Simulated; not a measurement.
**Li$_{2}$GeO$_{3}$: vacancy hop by nudged elastic band**

Input:

```yaml
crystal:
  lattice:
    - [0.0, 10.854132, 0.0]
    - [4.7696, -2.713533, 0.0]
    - [0.0, 0.0, -4.795344]
  atoms:
    - { symbol: Ge, position: [0.08937357, -0.0015559, 0.50078293] }
    - { symbol: Ge, position: [0.41071372, 0.00340348, 0.00595467] }
    - { symbol: O, position: [0.06218084, -0.00145612, 0.13007165] }
    - { symbol: O, position: [0.43030835, 0.00015426, 0.63217032] }
    - { symbol: Li, position: [0.26030454, 0.3524164, 0.98391253] }
    - { symbol: Li, position: [0.24077867, 0.64828533, 0.48666288] }
    - { symbol: Li, position: [0.41443216, 0.34505835, 0.48879295] }
    - { symbol: O, position: [0.23452935, 0.29797532, 0.59162746] }
    - { symbol: O, position: [0.26589407, 0.69026784, 0.09324687] }
    - { symbol: O, position: [0.08146123, 0.69151112, 0.59412068] }
    - { symbol: O, position: [0.41819179, 0.30737095, 0.09568429] }
    - { symbol: Ge, position: [0.59179366, 0.00545286, 0.50460138] }
    - { symbol: Ge, position: [0.91105507, 0.00010405, 0.00440149] }
    - { symbol: O, position: [0.56547255, 0.0036994, 0.13072656] }
    - { symbol: O, position: [0.93344691, 0.00505175, 0.6260708] }
    - { symbol: Li, position: [0.76304373, 0.35521862, 0.98443743] }
    - { symbol: Li, position: [0.7389074, 0.64820797, 0.48611592] }
    - { symbol: Li, position: [0.58285865, 0.64583491, 0.98062465] }
    - { symbol: Li, position: [0.91724008, 0.35399764, 0.48390288] }
    - { symbol: O, position: [0.73164526, 0.29826334, 0.59229216] }
    - { symbol: O, position: [0.76426715, 0.69099695, 0.08369351] }
    - { symbol: O, position: [0.5829985, 0.69144681, 0.59024257] }
    - { symbol: O, position: [0.91881014, 0.30413106, 0.08877915] }
kpoints:
  mp_grid: { grid: [2, 3, 3] }
magnetization:
  spin_polarized: false
scf:
  occupations: { method: cold, width: 0.15 }
hamiltonian:
  pseudopotentials: { kind: paw }
  xc: pbe
basis:
  ecutwfc: 420
neb:
  images: 3
  relax_end_points: true
  climbing: true
  f_tol: 0.05
  max_iterations: 40
  order_check: false
  final_atoms:
    - { symbol: Ge, position: [0.08937357, -0.0015559, 0.50078293] }
    - { symbol: Ge, position: [0.41071372, 0.00340348, 0.00595467] }
    - { symbol: O, position: [0.06218084, -0.00145612, 0.13007165] }
    - { symbol: O, position: [0.43030835, 0.00015426, 0.63217032] }
    - { symbol: Li, position: [0.08426176, 0.64876076, 0.98348672] }
    - { symbol: Li, position: [0.24077867, 0.64828533, 0.48666288] }
    - { symbol: Li, position: [0.41443216, 0.34505835, 0.48879295] }
    - { symbol: O, position: [0.23452935, 0.29797532, 0.59162746] }
    - { symbol: O, position: [0.26589407, 0.69026784, 0.09324687] }
    - { symbol: O, position: [0.08146123, 0.69151112, 0.59412068] }
    - { symbol: O, position: [0.41819179, 0.30737095, 0.09568429] }
    - { symbol: Ge, position: [0.59179366, 0.00545286, 0.50460138] }
    - { symbol: Ge, position: [0.91105507, 0.00010405, 0.00440149] }
    - { symbol: O, position: [0.56547255, 0.0036994, 0.13072656] }
    - { symbol: O, position: [0.93344691, 0.00505175, 0.6260708] }
    - { symbol: Li, position: [0.76304373, 0.35521862, 0.98443743] }
    - { symbol: Li, position: [0.7389074, 0.64820797, 0.48611592] }
    - { symbol: Li, position: [0.58285865, 0.64583491, 0.98062465] }
    - { symbol: Li, position: [0.91724008, 0.35399764, 0.48390288] }
    - { symbol: O, position: [0.73164526, 0.29826334, 0.59229216] }
    - { symbol: O, position: [0.76426715, 0.69099695, 0.08369351] }
    - { symbol: O, position: [0.5829985, 0.69144681, 0.59024257] }
    - { symbol: O, position: [0.91881014, 0.30413106, 0.08877915] }
```

Launch command:

```bash
dft run input.yaml --threads 4 --pin off --max-ram 8192MiB --backend cpu --events-out ev --progress --plain --runs-dir out
```

Origin of the cell: a database entry, scaled a little.

The cell is 2×1×1 cells of Li2GeO3 with one Li taken out; atom 5 (Li) hops into the empty site, 3.06 Å away before the end points are relaxed. All atoms were shaken by about 0.02 Å first.

Output (shortened):

```
Warning: neb: disabling space-group detection — the band's intermediate images generally break the endpoint symmetry, so no spatial operation reduces the k-mesh or symmetrises the density, ex […]
Pseudopotentials: kind: paw
Pseudopotential: Ge, paw, valence charge 14, recommended cutoff 420 eV (normal), Ge.paw
Pseudopotential: O, paw, valence charge 6, recommended cutoff 420 eV (normal), O.paw
Pseudopotential: Li, paw, valence charge 3, recommended cutoff 420 eV (normal), Li.paw
Functional definition: PBE
  exchange = pbe_x(kappa = kappa, mu = beta*pi^2/3)
  correlation = pbe_c(beta = beta)
parallel-image band execution: 3 concurrent image workers
NEB image 0
Crystal: 23 atoms, lattice volume = 248.254 Å³
Basis set: ecut = 420 eV, 4821 PW (Γ), exchange–correlation on 150×80×72 points (8 copies of the dense FFT grid, shifted against one another)
[… 9 lines left out …]
Initial density: superposition of atomic densities (neutral atoms: chi_scale 0, normalization atom), corrected by the library's trained network
Functional: x = pbe(κ = 0.804, μ = 0.219515), c = pbe(β = 0.066725)
SCF iter   1: F=—  HF=-25433.498425 eV  Δρ=2.42e-2  dr2=1.93e0  defer=39
SCF iter   2: F=—  HF=-25433.302710 eV  S|Δr|=    0.00e0  Δρ=1.30e-2  dr2=4.33e-1  defer=186
SCF iter   3: F=—  HF=-25433.306256 eV  S|Δr|=    0.00e0  Δρ=9.50e-3  dr2=2.58e-1  defer=186
[… 12 lines left out …]
SCF iter  16: F=—  HF=-25433.299075 eV  S|Δr|=    0.00e0  Δρ=9.82e-6  dr2=2.89e-7  defer=175
SCF iter  17: F=—  HF=-25433.299075 eV  S|Δr|=    0.00e0  Δρ=6.17e-6  dr2=1.10e-7  defer=175
SCF iter  18: F=-25433.299074 eV  HF=-25433.299074 eV  S|Δr|=    0.00e0  Δρ=4.47e-6  dr2=5.65e-8
NEB iter   1: max|band force component| = 1.480e1 eV/Å  barrier→ = 4.1571 eV  barrier← = 4.1447 eV  Δτ_max = 0.1731 Å  (108 SCF iters)
NEB iter   2: max|band force component| = 6.076e0 eV/Å  barrier→ = 1.8088 eV  barrier← = 1.7963 eV  Δτ_max = 0.1230 Å  (58 SCF iters)
NEB iter   3: max|band force component| = 2.777e0 eV/Å  barrier→ = 1.0505 eV  barrier← = 1.0381 eV  Δτ_max = 0.0942 Å  (50 SCF iters)
NEB iter   4: max|band force component| = 1.167e0 eV/Å  barrier→ = 0.7720 eV  barrier← = 0.7596 eV  Δτ_max = 0.0485 Å  (43 SCF iters)
NEB iter   5: max|band force component| = 5.148e-1 eV/Å  barrier→ = 0.6842 eV  barrier← = 0.6718 eV  CI = image 2  Δτ_max = 0.1266 Å  (38 SCF iters)
NEB iter   6: max|band force component| = 1.894e-1 eV/Å  barrier→ = 0.6742 eV  barrier← = 0.6618 eV  CI = image 2  Δτ_max = 0.0401 Å  (36 SCF iters)
NEB iter   7: max|band force component| = 9.801e-2 eV/Å  barrier→ = 0.6687 eV  barrier← = 0.6563 eV  CI = image 2  Δτ_max = 0.0202 Å  (33 SCF iters)
NEB iter   8: max|band force component| = 5.884e-2 eV/Å  barrier→ = 0.6662 eV  barrier← = 0.6537 eV  CI = image 2  Δτ_max = 0.0344 Å  (27 SCF iters)
NEB iter   9: max|band force component| = 4.573e-2 eV/Å  barrier→ = 0.6656 eV  barrier← = 0.6532 eV  CI = image 2  Δτ_max = 0.0000 Å  (31 SCF iters)
--- NEB band (5 images, 9 band iterations, 424 SCF iterations, 156 more in tests of the images' electronic states and relaxations of end points) ---
  forward barrier  = 0.665586 eV
  backward barrier = 0.653157 eV
  lagrangian_above_aufbau_ev (what the smearing adds, to first order; not taken off the barriers): saddle image +0.020614 eV, end points +0.020591 and +0.020137 eV
  climbing image's point = of an order that was not read
  energies are F+E_penalty+E_count in eV, relative to image 0
  image     s (Å)  Δ vs image 0  max|band force component| (eV/Å)
      0    0.0000      0.000000                                 —
      1    0.7985      0.402647                          1.088e-2
  *   2    1.5970      0.665586                          4.573e-2
      3    2.5173      0.398146                          1.228e-2
      4    3.4376      0.012429                                 —
```

The converged band:

```tsv
image	path over all atoms (Å)	ΔF (eV)	Li x	y	z (Å)
0	0.00	0.000	1.64	1.83	-4.76
1	0.80	0.403	1.77	1.17	-4.64
2	1.60	0.666	1.99	0.43	-4.49
3	2.52	0.398	2.53	-0.31	-4.53
4	3.44	0.012	3.06	-0.89	-4.76
```

Highest image (2), forces in eV/Å:

```xyz
23
Lattice="0.000 10.854 0.000 4.770 -2.714 0.000 0.000 0.000 -4.795" Properties=species:S:1:pos:R:3:forces:R:3 pbc="T T T" image=2
Ge   -0.050    0.990   -2.368   -0.002    0.009   -0.003
Ge    0.131    4.453   -0.013    0.006    0.012    0.014
O     0.013    0.691   -0.589    0.030   -0.004    0.009
O     0.104    4.675   -2.996   -0.003   -0.006   -0.012
Li    1.994    0.431   -4.493   -0.042   -0.028   -0.002
Li    3.188    0.968   -2.354    0.002    0.003   -0.002
Li    1.722    3.447   -2.418   -0.001   -0.007   -0.001
O     1.480    1.606   -2.924    0.004    0.009    0.002
O     3.424    1.045   -0.548    0.021    0.006   -0.004
O     3.266   -0.858   -2.784   -0.007   -0.001   -0.003
O     1.582    3.695   -0.533   -0.004   -0.007   -0.003
Ge    0.054    6.417   -2.392    0.002    0.008    0.006
Ge   -0.140    9.838   -0.002   -0.017   -0.002    0.006
O     0.077    6.207   -0.577    0.001   -0.001    0.000
O    -0.131   10.103   -2.980    0.009   -0.001   -0.008
Li    1.677    7.357   -4.750   -0.003    0.002   -0.004
Li    3.064    6.248   -2.369   -0.005   -0.002    0.004
Li    3.163    4.470   -4.762   -0.002    0.002   -0.002
Li    1.658    9.080   -2.329   -0.003    0.002    0.002
O     1.505    7.239   -2.833    0.004   -0.003   -0.003
O     3.182    6.317   -0.457    0.000   -0.005    0.002
O     3.317    4.410   -2.854    0.004   -0.002   -0.004
O     1.417    9.176   -0.390    0.004    0.015    0.004
```

Barrier of this path: 0.67 eV forwards, 0.65 eV backwards, after 9 band iterations.

Caveats: no moments, though an odd count or open d shells may carry them; the k mesh is coarse if the cell is a metal; a small cell with a neutral vacancy and no spin, whose shape can make like sites unlike; the cell is held at a rescaled volume, and strain moves barriers; the hop was drawn among near neighbours and need not be the easiest path; few images and a loose tolerance, and neither the top nor the ends were tested for their order.

It ran for 3.8 min on 4 threads of Intel(R) Xeon(R) 6975P-C (Granite Rapids), with other jobs on the host, peak memory 1.6 GiB, from the program's own first density.
